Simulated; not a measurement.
From formation energies to a reaction energy: MgS3

Level of theory: DFT PBE, scalar-relativistic, plane waves, PAW. Settings: cutoff 420 eV, Γ-centred meshes spaced at most about 0.3 Å⁻¹, and about 0.25 Å⁻¹ or finer for metals (2π included), Gaussian smearing. No spin polarisation.

Formation energies are uncorrected and refer to the elements' standard structures at the same level.

Temperature and zero-point effects are left out. The reference form of S is held partly by dispersion forces, which this level lacks.

A trial structure of MgS3 (reached from: random cell; relaxed: space group Im-3m (No. 229), a = 5.207 Å) has a formation energy of -0.395 eV/atom. At its composition the lowest mixture among the elements and 3 reference phases computed alike (others may be missing) consists of these:

```csv
phase,source,ΔE_f (eV/atom)
S (solid),element,-0.001
MgS (Fm-3m),textbook type,-1.444
```

The lowest database cell of S (-0.001) lies slightly below the reference, hence the non-zero entry.

Problem. Write the balanced decomposition and find its energy per atom, per formula unit and per mole of formula units.

Solution. Balancing Mg and S gives MgS3 → 2 S + MgS. The left side holds 4 atoms, and the products take 2/4 (S) and 2/4 (MgS) of them. The mixture therefore lies at 2/4 × (-0.001) + 2/4 × (-1.444) = -0.723 eV/atom. The reaction energy is -0.723 − (-0.395) = -0.328 eV/atom. Times 4 atoms that is -1.312 eV per MgS3, and times 96.485 it is -127 kJ per mole of MgS3. Decomposition is downhill, so the trial structure is unstable against this mixture.
